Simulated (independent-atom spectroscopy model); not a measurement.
Calculated: angle-resolved photoelectron peak ratio of a uniform film on a substrate, with effective attenuation lengths from TPP-2M inelastic mean free paths (nominal band gaps) corrected for elastic scattering by the single-scattering albedo, Dirac-Hartree-Slater cross sections, magic-angle geometry in the dipole approximation. Angles are from the surface normal. Film Nb₂O₅ (4.16 g/cm³) on GaAs (5.32 g/cm³), photon energy 9251.7 eV, peaks Nb 2p3/2 (film) and As 2s (substrate).

Attenuation lengths: 9.50 nm for the film peak in the film, 10.5 nm for the substrate peak in the film and 11.0 nm in the substrate.

Task: The model is R = R∞·[1 − exp(−d/(L_f cos θ))]/exp(−d/(L_s cos θ)), with L_f and L_s the lengths of the film and substrate peaks in the film, and R∞ = 1.371 the ratio of the two bulk signals. How thick is the film?

| emission angle (°) | film/substrate ratio |
| --- | --- |
| 0 | 0.166 |
| 10 | 0.169 |
| 20 | 0.178 |
| 30 | 0.194 |
| 40 | 0.221 |
| 45 | 0.240 |
| 50 | 0.266 |
| 55 | 0.301 |

Result: d = 1.1 nm. At normal emission 1 − exp(−d/L_f) = 0.109 and exp(−d/L_s) = 0.901, which gives R ≈ 0.166.
